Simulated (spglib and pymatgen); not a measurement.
Space group R-3m, hexagonal axes (No. 166); a = b = 2.4563 Å, c = 33.1909 Å, α = β = 90.00°, γ = 120.00°

```csv
atom,site,symmetry,x,y,z
C,6c,3m,0.0000,0.0000,0.0515
C,6c,3m,0.0000,0.0000,0.2819
```

**Question.** Decompose the zone-centre vibrations into irreducible representations and say which are IR or Raman active.

**Answer.** Point group -3m, 4 atoms in the primitive cell, 12 modes. Γ = 2A1g + 2Eg + 2A2u + 2Eu. Acoustic: A2u + Eu. IR active: A2u + Eu. Raman active: 2A1g + 2Eg. Silent: none. (Labels as in phonopy's character tables, standard setting.)

**Question.** Which tensor components does the point group allow?

**Answer.** 
| Item | Result |
|---|---|
| Point group | -3m |
| Centre of inversion | yes |
| Chiral (Sohncke) group | no |
| Spontaneous polarisation | forbidden |
| Dielectric tensor | 2 independent; non-zero ε11, ε22, ε33 |
| Piezoelectric tensor | all zero |
| Elastic tensor | 6 independent; non-zero C11, C12, C13, C14, C22, C23, C24, C33, C44, C55, C56, C66 |

(Cartesian frame: a along x, b in the xy plane; Voigt indices.)

Structure: Materials Project mp-569304, relaxed with DFT. (spglib and pymatgen; tolerance 0.01 Å.)
